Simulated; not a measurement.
CdS:
```xyz
4
Lattice="4.1244 0.0000 0.0000 -2.0622 3.5718 0.0000 0.0000 0.0000 6.7098" Properties=species:S:1:pos:R:3 pbc="T T T"
Cd     2.0622     1.1906     3.3563
Cd     0.0000     2.3812     0.0014
S      2.0622     1.1906     5.8831
S      0.0000     2.3812     2.5282
```

Relaxed with PBEsol. Special points in fractions of this cell's reciprocal vectors: Γ (0.000, 0.000, 0.000); M (0.500, 0.000, 0.000); K (0.333, 0.333, 0.000); A (0.000, 0.000, 0.500); L (0.500, 0.000, 0.500); H (0.333, 0.333, 0.500).

List the band energies nearest the valence-band maximum at these points for plane-wave PAW PBEsol with spin–orbit coupling.

In eV from the valence-band maximum; about four levels below and three above (degenerate sets whole), none deeper than 8.9 eV; points with the same levels are listed once.

| k | below | above |
|---|---|---|
| Γ | -0.02 -0.02 0.00 0.00 | 1.08 1.08 2.66 2.66 |
| M | -1.36 -1.36 -0.79 -0.79 | 3.61 3.61 3.75 3.75 |
| K | -1.92 -1.92 -1.88 -1.71 -1.71 | 4.47 4.47 5.02 |
| A | -0.40 -0.40 -0.40 -0.40 | 2.74 2.74 2.74 2.74 |
| L | -1.37 -1.37 -1.37 -1.37 | 3.34 3.34 3.34 3.34 |
| H | -1.17 -1.17 -1.16 -1.16 | 4.26 4.26 4.31 4.31 |

Space group P6_3mc (wurtzite). The PBEsol relaxation kept the symmetry of its start.

Potentials: the earlier of the program's two PAW sets. The files were generated under PBE; for other functionals the program regenerates the frozen cores, and for LDA and PBEsol the local potential too.
